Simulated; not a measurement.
Unnamed-code input:

Unnamed-code input:
```yaml
crystal:
  lattice:
    - [1.8781910556, 1.0843741116, 3.5147445524]
    - [-1.8781910556, 1.0843741116, 3.5147445524]
    - [0.0, -2.1687482231, 3.5147445524]
  atoms:
    - { symbol: As, position: [0.226, 0.226, 0.226] }
    - { symbol: As, position: [0.774, 0.774, 0.774] }
kpoints:
  mp_grid: { grid: [8, 8, 8] }
basis: { xc_grid: 2 }
hamiltonian:
  xc: pbesol
  pseudopotentials: { paw: { folder: ./paw }, kind: paw }
scf:
  occupations: { method: gaussian, width: 0.05 }
relax:
  f_tol: 0.02
  max_steps: 150
  cell: {}
output: { eigenvalues: true }
```

Output (shortened):

```
Relaxation: its limit of steps is 150 (relax.max_steps)
Pseudopotentials: kind: paw
Pseudopotential: As, paw, valence charge 15
Functional definition: PBEsol
Crystal: 2 atoms, lattice volume = 42.950 Å³
Basis set: ecut = 420 eV, 845 PW (Γ), exchange–correlation on 60×60×60 points (8 copies of the dense FFT grid, shifted against one another)
Bands: 19, of which v1, the nominal top of the filled ones, is band 15 counted from 1 (14 counted from 0)
Symmetry: 12 space group operations
Space group: R-3m (ITA 166), of the structure as read, at distance tolerance 3.5e-5 Å
k-points: 65 of 512
PAW frozen core: As, regenerated for the run's functional, and the local potential with it
Initial density: superposition of atomic densities (chi_scale 0.1, normalization cell)
Initial wavefunctions: pseudopotential atomic-orbital guess
Eigensolver: davidson
Functional: x = pbesol(κ = 0.804, μ = 0.12345679012345678), c = pbesol(β = 0.046)
all-band conjugate gradients solve this SCF's bands
SCF 1 converged in 7 iterations: F = -9626.052038 eV  dr2 = 2.35e-10
relax step   1: F+E_penalty+E_count = -9626.05203794 eV  Δ(F+E_penalty+E_count) = +0.000e0 eV  max|allowed force component| = 3.768e-1 eV/Å  Δτ_max = 0.0000 Å  P = +0.523 GPa  Ω = 42.950 Å³  (7 SCF iters, dr2 threshold 1.00e-7 eV, accepted)
density extrapolation: transplant  |δρ|_rms = 2.248e-2 e/Å³  SAD shift = 4.394e-1 e/Å³
Crystal: 2 atoms, lattice volume = 41.265 Å³
Basis set: ecut = 420 eV, 809 PW (Γ), exchange–correlation on 60×60×60 points (8 copies of the dense FFT grid, shifted against one another)
Initial density: handed on by an earlier stage of this run
Initial wavefunctions: those handed on with the density
the last iteration of the SCF fills more bands at one k-point than at another …
SCF 2 converged in 6 iterations: F = -9626.061293 eV  dr2 = 1.18e-9
relax step   2: F+E_penalty+E_count = -9626.06129288 eV  Δ(F+E_penalty+E_count) = -9.255e-3 eV  max|allowed force component| = 1.801e-1 eV/Å  Δτ_max = 0.0542 Å  P = +0.818 GPa  Ω = 41.265 Å³  energy of the carried Pulay correction = +3.155e-4 eV  (6 SCF …
density extrapolation: transplant  |δρ|_rms = 2.167e-2 e/Å³  SAD shift = 1.318e-1 e/Å³
Crystal: 2 atoms, lattice volume = 42.102 Å³
Basis set: ecut = 420 eV, 821 PW (Γ), exchange–correlation on 60×60×60 points (8 copies of the dense FFT grid, shifted against one another)
SCF 3 converged in 5 iterations: F = -9626.067665 eV  dr2 = 1.47e-7
relax step   3: F+E_penalty+E_count = -9626.06766534 eV  Δ(F+E_penalty+E_count) = -6.372e-3 eV  max|allowed force component| = 4.723e-2 eV/Å  Δτ_max = 0.0158 Å  P = -0.242 GPa  Ω = 42.102 Å³  energy of the carried Pulay correction = +1.572e-4 eV  (5 SCF …
density extrapolation: transplant  |δρ|_rms = 2.147e-2 e/Å³  SAD shift = 1.766e-2 e/Å³
Crystal: 2 atoms, lattice volume = 41.964 Å³
SCF 4 converged in 6 iterations: F = -9626.069044 eV  dr2 = 1.49e-11
relax step   4: F+E_penalty+E_count = -9626.06904359 eV  Δ(F+E_penalty+E_count) = -1.378e-3 eV  max|allowed force component| = 2.601e-2 eV/Å  Δτ_max = 0.0002 Å  P = -0.096 GPa  Ω = 41.964 Å³  energy of the carried Pulay correction = +1.832e-4 eV  (6 SCF …
density extrapolation: transplant  |δρ|_rms = 2.132e-2 e/Å³  SAD shift = 6.975e-2 e/Å³
Crystal: 2 atoms, lattice volume = 41.530 Å³
Basis set: ecut = 420 eV, 827 PW (Γ), exchange–correlation on 60×60×60 points (8 copies of the dense FFT grid, shifted against one another)
SCF 5 converged in 6 iterations: F = -9626.063977 eV  dr2 = 2.65e-10
relax step   5: F+E_penalty+E_count = -9626.06397667 eV  Δ(F+E_penalty+E_count) = +5.067e-3 eV  max|allowed force component| = 1.269e-1 eV/Å  Δτ_max = 0.0007 Å  P = +0.049 GPa  Ω = 41.530 Å³  energy of the carried Pulay correction = +2.650e-4 eV  (6 SCF …
density extrapolation: transplant  |δρ|_rms = 2.110e-2 e/Å³  SAD shift = 5.425e-2 e/Å³
Crystal: 2 atoms, lattice volume = 41.828 Å³
SCF 6 converged in 7 iterations: F = -9626.069683 eV  dr2 = 5.88e-13
relax step   6: F+E_penalty+E_count = -9626.06968345 eV  Δ(F+E_penalty+E_count) = -6.399e-4 eV  max|allowed force component| = 2.468e-3 eV/Å  Δτ_max = 0.0010 Å  P = -0.032 GPa  Ω = 41.828 Å³  energy of the carried Pulay correction = +2.088e-4 eV  (7 SCF iters, accepted)
density extrapolation: transplant  |δρ|_rms = 2.124e-2 e/Å³  SAD shift = 1.679e-2 e/Å³
Crystal: 2 atoms, lattice volume = 41.761 Å³
SCF 7 converged in 6 iterations: F = -9626.069727 eV  dr2 = 2.18e-12
relax step   7: F+E_penalty+E_count = -9626.06972711 eV  Δ(F+E_penalty+E_count) = -4.366e-5 eV  max|allowed force component| = 8.099e-3 eV/Å  Δτ_max = 0.0019 Å  P = -0.061 GPa  Ω = 41.761 Å³  energy of the carried Pulay correction = +2.214e-4 eV  (6 SCF …
density extrapolation: transplant  |δρ|_rms = 2.117e-2 e/Å³  SAD shift = 6.731e-3 e/Å³
Crystal: 2 atoms, lattice volume = 41.766 Å³
SCF 8 converged in 6 iterations: F = -9626.069746 eV  dr2 = 3.23e-13
relax step   8: F+E_penalty+E_count = -9626.06974591 eV  Δ(F+E_penalty+E_count) = -1.880e-5 eV  max|allowed force component| = 1.837e-3 eV/Å  Δτ_max = 0.0008 Å  P = -0.010 GPa  Ω = 41.766 Å³  energy of the carried Pulay correction = +2.204e-4 eV  (6 SCF …
Crystal: 2 atoms, lattice volume = 41.766 Å³
Basis set: ecut = 420 eV, 821 PW (Γ), exchange–correlation on 54×54×54 points (8 copies of the dense FFT grid, shifted against one another)
Initial wavefunctions: pseudopotential atomic-orbital guess (no wavefunctions were taken with the density)
SCF 9 converged in 6 iterations: F = -9626.069590 eV  dr2 = 4.36e-14
relax step   9: F+E_penalty+E_count = -9626.06958971 eV  Δ(F+E_penalty+E_count) = +1.562e-4 eV  max|allowed force component| = 1.778e-3 eV/Å  Δτ_max = 0.0000 Å  P = -0.014 GPa  Ω = 41.766 Å³  stress off target by 2.35e-2 GPa  SCF on the basis re-selected at …
SCF converged after 6 iterations
Free energy (F): -9626.069590 eV
Harris-Foulkes:  -9626.069590 eV  (|F-HF|=1.82e-12)
Internal energy: -9626.069102 eV  (E = F + TS)
E sigma→0 (E₀):  -9626.069346 eV
Entropy (-TS):   -0.000487 eV (-0.244 meV/atom)
Fermi energy:    10.615065 eV
--- Per-component energies (eV) ---
  E_band       = -474.626969
  E_kinetic    = 193.496381
  E_local      = -3784.977113  (includes V_loc(G=0)·N_el)
  E_nonlocal   = -783.122159
  E_hartree    = 2137.017223
  E_xc         = -139.692271
  E_vxc        = -147.048154  (∫ρ·V_xc dr)
  E_paw        = -3942.452652  (= ΣΔE_a)
  E_vpaw       = -227.010365  (= ΣTr[D̂ρ^β])
  E_aug_tail   = -0.000010  (compensation charges beyond the density's cutoff)
  E_ewald      = -3308.271361
  E_core_change = 1.932860  (= ΣΔE_core)
  E_smearing   = -0.000487  (= −TS)
  E_closure    = 0.000000  (closes the sum)
  Σ components = -9626.069590   (vs F -9626.069590, Δ=0.00e0)
--- Forces (eV/Å), atoms counted from 1 ---
  atom   1  As     0.00000000     0.00000000    -0.00177809
  atom   2  As     0.00000000     0.00000000     0.00177809
  max |Σ_I F_I| component: 1.16e-18 eV/Å
--- Stress (GPa, compression-positive) ---
       -0.008889       0.000000       0.000000
        0.000000      -0.008889       0.000000
        0.000000       0.000000      -0.023500
  P = ⅓ Tr σ = -0.0138 GPa (-0.138 kbar)
  The stress holds the Pulay correction. Without it, at fixed plane waves, as pw.x and ABINIT print it: P = -0.0430 GPa
  The stress includes an estimate of the error left by incomplete SCF convergence (largest component 0.0000 GPa).
--- Band table (eV; the first three rows and the last of 65) ---
  k-point 0: bands = ["-25.8077", "-25.8077", "-25.7629", "-25.7629", "-25.7353", "-25.6964", "-25.6964", "-25.6859", "-25.6512", "-25.6512", "-4.6312", "4.9370", "8.1809", "8.4191", "8.4191", "12.5799", "13.6278", "13.6278", "16.9920"]
  k-point 1: bands = ["-25.8052", "-25.8030", "-25.7612", "-25.7597", "-25.7337", "-25.6986", "-25.6973", "-25.6887", "-25.6552", "-25.6541", "-4.4201", "4.1015", "8.1623", "8.3199", "8.6599", "12.6443", "13.1952", "13.2865", "16.1900"]
  k-point 2: bands = ["-25.7988", "-25.7902", "-25.7566", "-25.7510", "-25.7294", "-25.7048", "-25.7011", "-25.6957", "-25.6656", "-25.6617", "-3.7939", "2.3687", "8.0464", "8.1202", "9.1573", "11.9068", "12.2967", "12.4423", "16.5922"]
  k-point 64: bands = ["-25.7886", "-25.7886", "-25.7554", "-25.7554", "-25.7273", "-25.7005", "-25.7005", "-25.6928", "-25.6728", "-25.6728", "-2.9455", "0.1585", "8.7670", "8.7670", "9.7901", "10.8779", "10.8779", "12.0533", "18.9252"]
  band table: 19 of 19 bands, residual norms ≤ 1.0e-3 eV
--- Relaxed structure (8 steps of the walk, 7 accepted, 1 SCFs on fresh bases) ---
  F+E_penalty+E_count = -9626.06958971 eV   max|allowed force component| = 1.778e-3 eV/Å   (the final SCF, on the basis selected at the relaxed cell)
to start a new deck from the relaxed geometry:
  cell:  # Å, volume = 41.7660 Å³
    - [1.894254060683046, 1.093648091864832, 3.360124994371374]
    - [-1.894254060683046, 1.093648091864832, 3.360124994371374]
    - [0.0, -2.1872961836818634, 3.3601249943869322]
  atoms:
    - { symbol: As, position: [0.22981607590212724, 0.22981607590212724, 0.22981607590212724] }
    - { symbol: As, position: [0.7701839240978728, 0.7701839240978728, 0.7701839240978728] }
```

Cost: about 30 core-seconds (a rough figure) on shared cores.

Symmetry was held in the PBEsol relaxation. Scalar-relativistic: spin–orbit coupling is off unless named, which matters more the heavier the elements.

Potentials: the earlier of the program's two PAW sets. The files were generated under PBE; for other functionals the program regenerates the frozen cores, and for LDA and PBEsol the local potential too.

The unnamed code is a plane-wave DFT program.
